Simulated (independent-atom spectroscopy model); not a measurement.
Calculated by the mixture rule from the Elam, Ravel and Sieber tables (narrow beam).

Problem. What fraction of a narrow beam of 122.1 keV photons passes 0.56 mm of Th₃In₅ (density 9.488 g/cm³)?

Solution. The formula mass is 1270 g/mol (xraylib weights).

```tsv
element	atoms	mass fraction	μ/ρ (cm²/g)	product
Th	3	0.5480	4.094	2.243
In	5	0.4520	0.9654	0.4364
```

The sum is μ/ρ = 2.680 cm²/g, so μ = 25.43 cm⁻¹ and the transmission is exp(−μt) = 0.241.
